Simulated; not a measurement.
# Is this Al₃Cu₂ stable against decomposition?

Level of theory: DFT PBE, scalar-relativistic, plane waves, PAW. Settings: cutoff 420 eV, Γ-centred meshes spaced at most about 0.3 Å⁻¹, and about 0.25 Å⁻¹ or finer for metals (2π included), Gaussian smearing. No spin polarisation.

The zero of energy is the elements' standard structures at the same level; no fitted shifts are applied.

Temperature and zero-point effects are left out.

The competitors are the elements and 6 reference phases of this chemical system (from databases or known types: Al2Cu, Al3Cu, Al3Cu2, Al4Cu9, AlCu, AlCu3), relaxed at the same level; other known phases may be missing.

The candidate was reached from: random cell.

```
Al Cu
1.0
     3.25633    0.00000    0.00000
     0.00000    3.25633    0.00000
     0.00000    0.00000    7.71119
Al Cu
3 2
Direct
  0.00000 0.00000 0.31875
  0.00000 0.00000 0.68126
  0.50000 0.50000 0.00000
  0.00000 0.00000 0.00000
  0.50000 0.50000 0.50000
```

Task: Is it stable, and against what?

Result: Not stable. Its formation energy is 0.127 eV/atom. The lowest competing mixture at this composition is this:

```csv
phase,space group,source,share of atoms,ΔE_f (eV/atom)
AlCu,P-1 (No. 2),Materials Project,0.4000,-0.220
Al2Cu,Fm-3m (No. 225),Materials Project,0.6000,-0.185
```

The mixture lies at -0.199 eV/atom, and the candidate lies 0.33 eV/atom above it. The candidate matches no cell in the subsets of the Crystallography Open Database and the Materials Project at hand. A phase this far over the hull is unlikely to be made.
